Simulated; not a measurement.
## AcTe (zincblende structure)

The computed numbers are results of PBE, scalar-relativistic (no spin polarisation) in a plane-wave PAW code at 600 eV, 8×8×8 k-mesh, Gaussian smearing of 0.05 eV; PAW files: the program's generated set soft_2.

```
Ac Te
1.0
     0.00000    3.73738    3.73738
     3.73738    0.00000    3.73738
     3.73738    3.73738    0.00000
Ac Te
1 1
Direct
  0.00000 0.00000 0.00000
  0.25000 0.25000 0.25000
```

The start was a prototype's sites filled with these elements, not a measured cell.

Problem. Which orbitals carry the states at the Fermi level, and how many states are there?

Solution. Within 0.1 eV of it: Ac 6d 74 %, Ac 7s 11 % (shares among the projected shells). The density of states at the Fermi level is about 1.9 states/eV per cell, averaged over 0.3 eV.

Density of states (tetrahedra, averaged over 0.4 eV; states/eV per cell of 2 atoms; energy in eV from the Fermi level):

```
E (eV)   DOS
 -4.45   0.8
 -4.05   4.2
 -3.65   5.2
 -3.25   4.8
 -2.85   0.0
 -2.45   0.0
 -2.05   0.0
 -1.65   0.0
 -1.25   0.0
 -0.85   0.0
 -0.45   1.3
 -0.05   2.0
  0.35   1.5
  0.75   4.8
  1.15   3.4
  1.55   2.4
  1.95   1.8
  2.35   4.5
  2.75   5.2
  3.15   6.3
  3.55  11.2
  3.95  11.4
  4.35   4.1
```

The calculation's cell holds 37 valence electrons, an odd number. Without magnetic order each band takes two, so one stays part-filled and the crystal must be a metal. A formal count (Ac³⁺, Te²⁻) leaves 1 electron a formula unit beyond the anions' closed shells. It goes into the bands above the anion p states, which fits the metal found.

No spin–orbit coupling, a notable omission for heavy elements. Spin polarisation wasn't tried.

Time and hardware: the PBE single point behind this (2 atoms in its input) took 46 s (wall time) on 2 threads of Arm Neoverse V1, with a peak memory of 0.72 GiB. The command was `dft run input.yaml --threads 2 --pin off --max-ram 3072MiB --backend cpu --events-out ev --progress --plain --runs-dir out`. The host was shared, and the program was a development build.
